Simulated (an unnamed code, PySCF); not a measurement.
# Diborane, B2H6 (one molecule with two bridging hydrogens, D2h; SMILES B.B, which leaves out the bridges): properties at several levels of theory

**Molecular properties.** Dipole moment: 0.00 D (B3LYP/def2-TZVPD, PySCF) [1]. Dipole moment: 0.00 D (M06-2X/def2-TZVPD, PySCF) [2]. Dipole moment: 0.00 D (PBE/def2-TZVPD, PySCF) [2]. Dipole moment: 0.00 D (PBE/def2-TZVPD, PySCF) [1]. Highest occupied level: -9.05 eV (B3LYP/def2-TZVPD, PySCF) [1]. Highest occupied level: -10.55 eV (M06-2X/def2-TZVPD, PySCF) [2]. Highest occupied level: -7.81 eV (PBE/def2-TZVPD, PySCF) [1]. Highest occupied level: -7.84 eV (PBE/def2-TZVPD, PySCF) [2]. Mean static polarisability: 33.8 bohr³ (B3LYP/def2-TZVPD, PySCF) [1]. Mean static polarisability: 33.1 bohr³ (M06-2X/def2-TZVPD, PySCF) [2]. Mean static polarisability: 34.8 bohr³ (PBE/def2-TZVPD, PySCF) [1]. Mean static polarisability: 34.6 bohr³ (PBE/def2-TZVPD, PySCF) [2]. Orbital gap: 7.91 eV (B3LYP/def2-TZVPD, PySCF) [1]. Orbital gap: 10.54 eV (M06-2X/def2-TZVPD, PySCF) [2]. Orbital gap: 5.84 eV (PBE/def2-TZVPD, PySCF) [1]. Orbital gap: 5.85 eV (PBE/def2-TZVPD, PySCF) [2]. Atomisation energy: 607.3 kcal/mol (CCSD(T)/CBS(cc-pVTZ,cc-pVQZ) + [CCSDT(Q) - CCSD(T)]/cc-pVTZ + core + X2C, the unnamed code) [3].

[1] gas phase, geometry PBE0-D3(BJ)/def2-TZVP. [2] gas phase, geometry B3LYP-D3(BJ)/def2-TZVP. [3] electronic, to ground-state atoms. No spin-orbit coupling.

Levels differ between rows, so values are not all on one footing.
